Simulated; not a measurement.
In plane-wave PAW r²SCAN, YGe in the orthorhombic phase (Cmcm; Y on 4c, Ge on 4c) relaxes to a = 4.284 Å, b = 10.731 Å, c = 3.955 Å. Against the elements it lies at -96 kJ/mol of atoms, with no fitted shifts.

Electronic character: metallic (no gap).

Bader charges are Y +1.53, Ge -1.53 e.

The workflow started from a Materials Project entry (that database holds measured and hypothetical structures alike); the Crystallography Open Database copy checked does not list it. Its standing as an ambient phase is unchecked. The r²SCAN relaxation kept the symmetry of its start; its stability against distortions is not shown here. No spin polarisation was allowed. The references are the lowest solids computed at this level, not always the standard phases. Scalar-relativistic: spin–orbit coupling is off unless named, which matters more the heavier the elements.

Potentials: the later of the program's two PAW sets.
